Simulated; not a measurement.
Nb2OSeTe:
```yaml
crystal:
  lattice:
    - [4.12455, 0.00000, 0.00000]
    - [0.00000, 4.12455, 0.00000]
    - [0.00000, 0.00000, 34.00000]
  atoms:
    - { symbol: O, position: [0.00000, 0.00000, 0.48751] }
    - { symbol: Nb, position: [0.50000, 0.00000, 0.49689] }
    - { symbol: Nb, position: [0.00000, 0.50000, 0.49689] }
    - { symbol: Te, position: [0.50000, 0.50000, 0.55676] }
    - { symbol: Se, position: [0.50000, 0.50000, 0.44324] }
```
Free-standing layer in the xy plane with vacuum along z and no interaction between images.

Relaxed with PBE.

Q: Decompose the optical modes at Γ and say which are infrared and Raman allowed.

A: Point group 4mm: 3A1 + B1 + 4E. Infrared: A1, E. Raman: A1, B1, E.

Q: Assign frequencies (DFPT, PBE (plane waves, PAW)).

A: E 101, E 129, E 156, A1 157, B1 172, A1 190, A1 250, E 510 cm⁻¹.

Space group P4mm (V2Se2O-type). The layer was typed in or built on a layer type; whether it exists free-standing was not checked. Symmetry was held in the PBE relaxation; whether a distortion lowers the energy is not shown. The workflow began spin-polarised and lost its moments. As this level gives no gap, phonon frequencies hold no LO–TO term and depend on the k-mesh and smearing (Fermi–Dirac, 0.1 eV here). Spin–orbit coupling is left out wherever it is not named.

Potentials: the later of the program's two PAW sets.
